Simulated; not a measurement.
Input file for the program:

Input:
```yaml
crystal:
  lattice:
    - [7.1429681229, 1.8918055397, 0.0]
    - [-7.1429681229, 1.8918055397, 0.0]
    - [-1.8710444282, 0.0, 6.3464650899]
  atoms:
    - { symbol: Cs, position: [0.1221815795, 0.8778184205, 0.3424687165] }
    - { symbol: Cs, position: [0.8778184205, 0.1221815795, 0.6575312835] }
    - { symbol: Tl, position: [0.3498287026, 0.6501712974, 0.1411745939] }
    - { symbol: Tl, position: [0.6501712974, 0.3498287026, 0.8588254061] }
    - { symbol: O, position: [0.7517004815, 0.2482995185, 0.2031093793] }
    - { symbol: O, position: [0.2482995185, 0.7517004815, 0.7968906207] }
kpoints:
  mp_grid: { grid: [8, 8, 5] }
hamiltonian:
  xc: r2scan
  pseudopotentials: { kind: paw }
scf:
  occupations: { method: gaussian, width: 0.01 }
relax:
  f_tol: 0.01
  max_steps: 60
  cell: { stress_tol: 0.008 }
output: { eigenvalues: true }
```

Output (shortened):

```
Pseudopotential: Cs, paw, valence charge 9
Pseudopotential: Tl, paw, valence charge 13
Pseudopotential: O, paw, valence charge 6
Functional definition: r2SCAN
Crystal: 6 atoms, lattice volume = 171.521 Å³
Basis set: ecut = 500 eV, 4351 PW (Γ), exchange–correlation on 216×216×200 points (64 copies of the dense FFT grid, shifted against one another)
Bands: 34, of which v1, the nominal top of the filled ones, is band 28 counted from 1 (27 counted from 0)
Symmetry: 4 space group operations
Space group: C2/m (ITA 12), of the structure as read, at distance tolerance 5.6e-5 Å
k-points: 93 of 320
SCF iter   1: F=—  HF=-35427.451784 eV  |F-HF|=—  |Δ(HF+E_count)|=         —  Δρ=7.85e-3  dr2=1.37e-1  dr2_τ=9.78e-2  ethr=1.77e-3  ⟨swp⟩=8.2  Hψ=16247  notcnv=0
preconditioner: auto → Resta (q_TF=auto, 2.264 Å⁻¹)
SCF iter   2: F=—  HF=-35427.504126 eV  |F-HF|=—  |Δ(HF+E_count)|=   5.23e-2  Δρ=4.00e-3  dr2=2.23e-2  dr2_τ=4.05e-3  ethr=2.44e-4  ⟨swp⟩=3.0  Hψ=7278  notcnv=0  defer=137
SCF iter   3: F=—  HF=-35427.500688 eV  |F-HF|=—  |Δ(HF+E_count)|=   3.44e-3  Δρ=1.71e-3  dr2=7.77e-3  dr2_τ=7.23e-4  ethr=3.98e-5  ⟨swp⟩=2.7  Hψ=6058  notcnv=0  defer=137
SCF iter   4: F=—  HF=-35427.499532 eV  |F-HF|=—  |Δ(HF+E_count)|=   1.16e-3  Δρ=7.66e-4  dr2=8.21e-4  dr2_τ=1.12e-4  ethr=1.39e-5  ⟨swp⟩=2.9  Hψ=6127  notcnv=0  defer=137
SCF iter   5: F=—  HF=-35427.499543 eV  |F-HF|=—  |Δ(HF+E_count)|=   1.04e-5  Δρ=1.61e-4  dr2=6.52e-5  dr2_τ=4.11e-6  ethr=1.47e-6  ⟨swp⟩=2.2  Hψ=5876  notcnv=0  defer=137
SCF iter   6: F=—  HF=-35427.499587 eV  |F-HF|=—  |Δ(HF+E_count)|=   4.46e-5  Δρ=4.18e-5  dr2=3.81e-6  dr2_τ=2.15e-7  ethr=1.16e-7  ⟨swp⟩=2.1  Hψ=5602  notcnv=0  defer=137
SCF iter   7: F=—  HF=-35427.499590 eV  |F-HF|=—  |Δ(HF+E_count)|=   2.98e-6  Δρ=1.04e-5  dr2=2.87e-7  dr2_τ=9.41e-9  ethr=6.80e-9  ⟨swp⟩=2.0  Hψ=5526  notcnv=0  defer=137
SCF iter   8: F=-35427.499590 eV  HF=-35427.499590 eV  |F-HF|=1.22e-9  |Δ(HF+E_count)|=   1.39e-7  Δρ=1.89e-6  dr2=8.94e-9  dr2_τ=4.40e-10  ethr=1.79e-10  ⟨swp⟩=10.2  Hψ=14762  notcnv=0
SCF 1 converged in 8 iterations: F = -35427.499590 eV  dr2 = 8.94e-9
relax step   1: F+E_penalty+E_count = -35427.49959040 eV  Δ(F+E_penalty+E_count) = +0.000e0 eV  max|allowed force component| = 3.411e-3 eV/Å  Δτ_max = 0.0000 Å  P = -0.002 GPa  Ω = 171.521 Å³  (8 SCF iters, dr2 threshold 1.00e-7 eV, accepted)
Crystal: 6 atoms, lattice volume = 171.482 Å³
iter 1 solved again at ethr=2.70e-7 eV; its pass at ethr=3.10e-3 eV (dr2=1.51e-4 eV) is discarded
SCF iter   1: F=—  HF=-35427.499320 eV  |F-HF|=—  |Δ(HF+E_count)|=         —  Δρ=2.99e-4  dr2=1.51e-4  dr2_τ=8.66e-4  ethr=2.70e-7  ⟨swp⟩=3.5  Hψ=16276  notcnv=0
preconditioner: auto → Resta (q_TF=auto, 2.264 Å⁻¹)
SCF iter   2: F=—  HF=-35427.499552 eV  |F-HF|=—  |Δ(HF+E_count)|=   2.32e-4  Δρ=1.44e-4  dr2=2.95e-5  dr2_τ=3.96e-6  ethr=2.69e-7  ⟨swp⟩=2.0  Hψ=6262  notcnv=0
SCF iter   3: F=—  HF=-35427.499548 eV  |F-HF|=—  |Δ(HF+E_count)|=   4.20e-6  Δρ=6.62e-5  dr2=8.87e-6  dr2_τ=1.05e-6  ethr=5.27e-8  ⟨swp⟩=2.0  Hψ=5580  notcnv=0
SCF iter   4: F=—  HF=-35427.499543 eV  |F-HF|=—  |Δ(HF+E_count)|=   4.72e-6  Δρ=2.06e-5  dr2=6.07e-7  dr2_τ=6.42e-8  ethr=1.58e-8  ⟨swp⟩=2.1  Hψ=3960  notcnv=0
SCF iter   5: F=—  HF=-35427.499575 eV  |F-HF|=—  |Δ(HF+E_count)|=   3.21e-5  Δρ=6.38e-6  dr2=7.45e-8  dr2_τ=2.45e-9  ethr=1.08e-9  ⟨swp⟩=2.2  Hψ=5582  notcnv=0
SCF iter   6: F=—  HF=-35427.499575 eV  |F-HF|=—  |Δ(HF+E_count)|=   3.44e-8  Δρ=1.11e-6  dr2=2.37e-9  dr2_τ=1.44e-10  ethr=1.33e-10  ⟨swp⟩=2.0  Hψ=5052  notcnv=0
SCF iter   7: F=-35427.499575 eV  HF=-35427.499575 eV  |F-HF|=5.82e-11  |Δ(HF+E_count)|=   1.72e-9  Δρ=2.40e-7  dr2=1.54e-10  dr2_τ=9.56e-12  ethr=1.00e-12  ⟨swp⟩=4.3  Hψ=11372  notcnv=0
SCF 2 converged in 7 iterations: F = -35427.499575 eV  dr2 = 1.54e-10
relax step   2: F+E_penalty+E_count = -35427.49957512 eV  Δ(F+E_penalty+E_count) = +1.528e-5 eV  max|allowed force component| = 7.669e-3 eV/Å  Δτ_max = 0.0027 Å  P = +0.008 GPa  Ω = 171.482 Å³  energy of the carried Pulay correction = +3.195e-6 eV  (7 SCF …
Crystal: 6 atoms, lattice volume = 171.499 Å³
iter 1 solved again at ethr=1.18e-7 eV; its pass at ethr=3.10e-3 eV (dr2=6.58e-5 eV) is discarded
SCF iter   1: F=—  HF=-35427.499428 eV  |F-HF|=—  |Δ(HF+E_count)|=         —  Δρ=1.78e-4  dr2=6.56e-5  dr2_τ=3.40e-4  ethr=1.18e-7  ⟨swp⟩=2.5  Hψ=13771  notcnv=0
preconditioner: auto → Resta (q_TF=auto, 2.264 Å⁻¹)
SCF iter   2: F=—  HF=-35427.499574 eV  |F-HF|=—  |Δ(HF+E_count)|=   1.46e-4  Δρ=9.86e-5  dr2=1.47e-5  dr2_τ=1.90e-6  ethr=1.17e-7  ⟨swp⟩=2.0  Hψ=6234  notcnv=0
SCF iter   3: F=—  HF=-35427.499572 eV  |F-HF|=—  |Δ(HF+E_count)|=   1.87e-6  Δρ=4.39e-5  dr2=4.55e-6  dr2_τ=5.04e-7  ethr=2.63e-8  ⟨swp⟩=2.0  Hψ=5580  notcnv=0
SCF iter   4: F=—  HF=-35427.499601 eV  |F-HF|=—  |Δ(HF+E_count)|=   2.91e-5  Δρ=1.33e-5  dr2=2.77e-7  dr2_τ=2.79e-8  ethr=8.12e-9  ⟨swp⟩=2.3  Hψ=4476  notcnv=0
SCF iter   5: F=—  HF=-35427.499601 eV  |F-HF|=—  |Δ(HF+E_count)|=   9.20e-8  Δρ=4.51e-6  dr2=3.90e-8  dr2_τ=1.23e-9  ethr=4.94e-10  ⟨swp⟩=2.0  Hψ=5634  notcnv=0
SCF iter   6: F=—  HF=-35427.499601 eV  |F-HF|=—  |Δ(HF+E_count)|=   1.37e-8  Δρ=8.35e-7  dr2=1.29e-9  dr2_τ=7.97e-11  ethr=6.97e-11  ⟨swp⟩=2.5  Hψ=5201  notcnv=0
SCF iter   7: F=—  HF=-35427.499601 eV  |F-HF|=—  |Δ(HF+E_count)|=  8.00e-10  Δρ=1.75e-7  dr2=8.21e-11  dr2_τ=4.83e-12  ethr=2.30e-12  ⟨swp⟩=2.3  Hψ=5298  notcnv=0
SCF iter   8: F=—  HF=-35427.499601 eV  |F-HF|=—  |Δ(HF+E_count)|=  2.18e-11  Δρ=5.65e-8  dr2=8.38e-12  dr2_τ=1.10e-12  ethr=1.00e-12  ⟨swp⟩=1.0  Hψ=3162  notcnv=0
SCF iter   9: F=-35427.499601 eV  HF=-35427.499601 eV  |F-HF|=7.28e-12  |Δ(HF+E_count)|=  1.46e-11  Δρ=1.50e-8  dr2=4.44e-13  dr2_τ=4.77e-14  ethr=1.00e-12  ⟨swp⟩=5.0  Hψ=13485  notcnv=0
SCF 3 converged in 9 iterations: F = -35427.499601 eV  dr2 = 4.44e-13
relax step   3: F+E_penalty+E_count = -35427.49960121 eV  Δ(F+E_penalty+E_count) = -1.081e-5 eV  max|allowed force component| = 1.212e-3 eV/Å  Δτ_max = 0.0013 Å  P = -0.001 GPa  Ω = 171.499 Å³  energy of the carried Pulay correction = +1.694e-6 eV  (9 SCF iters, accepted)
Crystal: 6 atoms, lattice volume = 171.499 Å³
iter 1 solved again at ethr=7.22e-7 eV; its pass at ethr=3.10e-3 eV (dr2=4.04e-4 eV) is discarded
SCF iter   1: F=—  HF=-35427.499569 eV  |F-HF|=—  |Δ(HF+E_count)|=         —  Δρ=4.25e-6  dr2=8.00e-10  dr2_τ=1.20e-10  ethr=7.22e-7  ⟨swp⟩=3.1  Hψ=25989  notcnv=0
preconditioner: auto → Resta (q_TF=auto, 2.264 Å⁻¹)
SCF iter   2: F=—  HF=-35427.499600 eV  |F-HF|=—  |Δ(HF+E_count)|=   3.05e-5  Δρ=2.14e-6  dr2=2.01e-10  dr2_τ=2.80e-9  ethr=1.43e-12  ⟨swp⟩=3.6  Hψ=8798  notcnv=0
SCF iter   3: F=—  HF=-35427.499600 eV  |F-HF|=—  |Δ(HF+E_count)|=   9.15e-9  Δρ=9.41e-7  dr2=4.27e-11  dr2_τ=5.42e-10  ethr=1.00e-12  ⟨swp⟩=2.0  Hψ=4464  notcnv=0
SCF iter   4: F=—  HF=-35427.499600 eV  |F-HF|=—  |Δ(HF+E_count)|=   2.25e-9  Δρ=1.56e-7  dr2=3.82e-11  dr2_τ=5.79e-12  ethr=1.00e-12  ⟨swp⟩=2.0  Hψ=4454  notcnv=0
SCF iter   5: F=-35427.499600 eV  HF=-35427.499600 eV  |F-HF|=7.28e-12  |Δ(HF+E_count)|=  7.28e-12  Δρ=1.07e-8  dr2=1.24e-13  dr2_τ=1.24e-14  ethr=1.00e-12  ⟨swp⟩=4.9  Hψ=14510  notcnv=0
SCF 4 converged in 5 iterations: F = -35427.499600 eV  dr2 = 1.24e-13
relax step   4: F+E_penalty+E_count = -35427.49959970 eV  Δ(F+E_penalty+E_count) = +1.511e-6 eV  max|allowed force component| = 1.212e-3 eV/Å  Δτ_max = 0.0000 Å  P = -0.001 GPa  Ω = 171.499 Å³  stress off target by 3.72e-3 GPa  SCF on the basis re-selected at …
basis re-selected at this cell: Δ(F+E_penalty+E_count) = +1.511e-6 eV, ΔP =  0.000 GPa vs the last step
the relaxation is at rest under the 4 symmetry operations that the run kept from its start: a minimum is not shown …
SCF converged after 5 iterations
Stability not checked: this state was not tested for a lower state beside it, because too few of the mixer's solves of this state at the end of the SCF gave a …
Free energy (F): -35427.499600 eV
Harris-Foulkes:  -35427.499600 eV  (|F-HF|=7.28e-12)
Internal energy: -35427.499600 eV  (E = F + TS)
E sigma→0 (E₀):  -35427.499600 eV
Fermi energy:    7.405448 eV
--- Per-component energies (eV) ---
  E_band       = -139.629674
  E_kinetic    = 1308.444351
  E_local      = -4094.251938  (includes V_loc(G=0)·N_el)
  E_nonlocal   = 789.095756
  E_hartree    = 1641.755707
  E_xc         = -910.208504
  E_vxc        = -802.214988  (∫ρ·V_xc dr)
  E_paw        = -30891.937050  (= ΣΔE_a)
  E_vpaw       = -675.542201  (= ΣTr[D̂ρ^β])
  E_aug_tail   = 0.002038  (compensation charges beyond the density's cutoff)
  E_vtau       = 51.325895  (kinetic-family band-sum trace: ∫τ·v_τ [+ j·A + Jᵃ·Aᵃ] dr)
  E_ewald      = -3272.515358
  E_core_change = 2.115399  (= ΣΔE_core)
  E_smearing   =  0.000000  (= −TS)
  E_closure    =  0.000000  (closes the sum)
  Σ components = -35427.499600   (vs F -35427.499600, Δ=0.00e0)
  [band-id]    e_kinetic+e_local+e_nonlocal+2·e_hartree+e_vxc+e_vpaw+e_augmentation_tail+e_vtau = -139.629673   (vs E_band -139.629674, Δ=2.88e-7)
--- Forces (eV/Å), atoms counted from 1 ---
  atom   1  Cs     0.00016710     0.00000000     0.00009756
  atom   2  Cs    -0.00016710     0.00000000    -0.00009756
  atom   3  Tl    -0.00090663     0.00000000     0.00020536
  atom   4  Tl     0.00090663     0.00000000    -0.00020536
  atom   5  O     -0.00052414     0.00000000    -0.00121193
  atom   6  O      0.00052414     0.00000000     0.00121193
  max |Σ_I F_I| component: 0.00e0 eV/Å
--- Stress (GPa, compression-positive) ---
       -0.003415       0.000000       0.001314
        0.000000      -0.000857       0.000000
        0.001314       0.000000       0.001887
  P = ⅓ Tr σ = -0.0008 GPa (-0.008 kbar)
--- Band table (eV; the first three rows and the last of 93) ---
  k-point 0: bands = ["-15.7646", "-15.6527", "-10.8538", "-10.6802", "-4.0847", "-4.0325", "-3.9801", "-3.9582", "-3.9544", "-3.8753", "-3.8527", "-3.8430", "-3.6539", "-3.6504", "-2.5910", "-2.2814", "-2.0356", "-1.8739", "-1.5236", "-1.4264", "1.2760", …
  k-point 1: bands = ["-15.7615", "-15.6547", "-10.8745", "-10.6629", "-4.0857", "-4.0393", "-3.9804", "-3.9618", "-3.9511", "-3.9049", "-3.8543", "-3.8377", "-3.6496", "-3.6443", "-2.5223", "-2.3161", "-2.0725", "-1.8756", "-1.5175", "-1.4211", "1.3763", …
  k-point 2: bands = ["-15.7561", "-15.6581", "-10.9023", "-10.6405", "-4.0876", "-4.0520", "-3.9807", "-3.9677", "-3.9465", "-3.9413", "-3.8567", "-3.8348", "-3.6483", "-3.6255", "-2.4213", "-2.3317", "-2.1731", "-1.8743", "-1.5077", "-1.4125", "1.5229", …
  k-point 92: bands = ["-15.7470", "-15.6669", "-10.9046", "-10.6416", "-4.0798", "-4.0582", "-3.9796", "-3.9643", "-3.9480", "-3.9257", "-3.8570", "-3.8366", "-3.6501", "-3.6296", "-2.5980", "-2.2492", "-2.0551", "-1.8832", "-1.5206", "-1.4073", "1.5262", …
--- Relaxed structure (3 steps of the walk, 2 accepted, 1 SCFs on fresh bases) ---
  F+E_penalty+E_count = -35427.49959970 eV   max|allowed force component| = 1.212e-3 eV/Å   (the final SCF, on the basis selected at the relaxed cell)
  cell:  # Å, volume = 171.4990 Å³
    - [7.141476765453947, 1.891924747754259, 0.0005554576273249638]
    - [-7.141476765453947, 1.891924747754259, -0.0005554576273249638]
    - [-1.8701602595502225, 0.0, 6.346432212493803]
  atoms:
    - { symbol: Cs, position: [0.12212679742433397, 0.8778732025756659, 0.3424058587933817] }
    - { symbol: Cs, position: [0.877873202575666, 0.12212679742433388, 0.6575941412066182] }
    - { symbol: Tl, position: [0.3497952747691148, 0.6502047252308851, 0.14116126219306094] }
    - { symbol: Tl, position: [0.6502047252308851, 0.3497952747691149, 0.8588387378069392] }
    - { symbol: O, position: [0.7516443794696515, 0.2483556205303484, 0.2032377778513714] }
    - { symbol: O, position: [0.24835562053034835, 0.7516443794696516, 0.7967622221486286] }
```

Cost: around 6 core-minutes (rough) on shared cores.

The first step of the workflow began from a Materials Project structure, measured or hypothetical; the Crystallography Open Database copy checked does not list it. Its standing as an ambient phase is unchecked. Symmetry was held in the r²SCAN relaxation; whether a distortion lowers the energy is not shown. Spin–orbit coupling is left out wherever it is not named.

Potentials: the later of the program's two PAW sets.

The program is a plane-wave DFT code.
